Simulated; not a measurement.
**ThPb3 in the AuCu3-type structure**

Level of theory: DFT, PBEsol, scalar-relativistic, no spin polarisation; plane waves to 420 eV with PAW datasets, Γ-centred 8×8×8 mesh, 0.05 eV Gaussian smearing. The datasets are the program's generated set soft_2.

```
CELL_PARAMETERS angstrom
4.83530 0.00000 0.00000
0.00000 4.83530 0.00000
0.00000 0.00000 4.83530
ATOMIC_POSITIONS crystal
Th 0.00000 0.00000 0.00000
Pb 0.00000 0.50000 0.50000
Pb 0.50000 0.50000 0.00000
Pb 0.50000 0.00000 0.50000
```

The start was a prototype's sites filled with these elements; the Crystallography Open Database holds the compound in this structure.

The cell is relaxed to zero pressure at this level.

The cell has space group Pm-3m (read at 0.01 Å). In it the stress is 0.00, 0.00, 0.00, 0.00, 0.00, 0.00 GPa and the largest force component 0.000 eV/Å. Each change below starts from this cell, without further relaxation. Stress is in GPa, positive in compression, in the order xx, yy, zz, yz, xz, xy; energies are counted from the cell above and are free energies with the smearing's entropy, which match forces and stress in a metal.

Q: What happens when atom 1 (Th) is moved by 0.08 Å along y?

A: The energy changes by 18.3 meV per cell, and the force on it along the shift is -0.457 eV/Å (−F/u = 5.71 eV/Å²). Stress: 0.10, 0.07, 0.10, 0.00, 0.00, 0.00.
```tsv
atom	Fx (eV/Å)	Fy	Fz
Th1	0.000	-0.457	0.000
Pb2	0.000	0.228	0.000
Pb3	0.000	0.228	0.000
Pb4	0.000	0.001	0.000
```
In a harmonic crystal the energy would rise by −½F·u = ½ × 5.71 × 0.08² eV = 18.3 meV, which matches.

Q: What stress follows from an engineering strain of 1 % in zz, atoms carried along?

A: -0.61, -0.61, -0.73, 0.00, 0.00, 0.00 GPa; the energy changes by 2.7 meV per cell.
The change of the stress over the strain gives a clamped-atom stiffness of about 74 GPa for this component, a secant value that lies under the elastic constant in tension and over it in compression, by several per cent for each per cent of strain.
In a harmonic crystal the energy would rise by V(½Cε² − σ₀ε), with σ₀ the stress of the unstrained cell, = 2.6 meV, close to the run's value; the rest has the sign of the anharmonic part, which a secant stiffness overstates.

Scalar-relativistic only: spin–orbit splittings of the heavy atoms' levels are missing.

Run times: 3 timed runs behind this (PBEsol single point; inputs of 4 atoms) took 5.2 to 15 s of wall time each, on 4 threads (processor not recorded). Launch command: `dft run input.yaml --threads 4 --pin off --max-ram 4096MiB --backend cpu --events-out ev --progress --plain --runs-dir out`. The program was a development build.
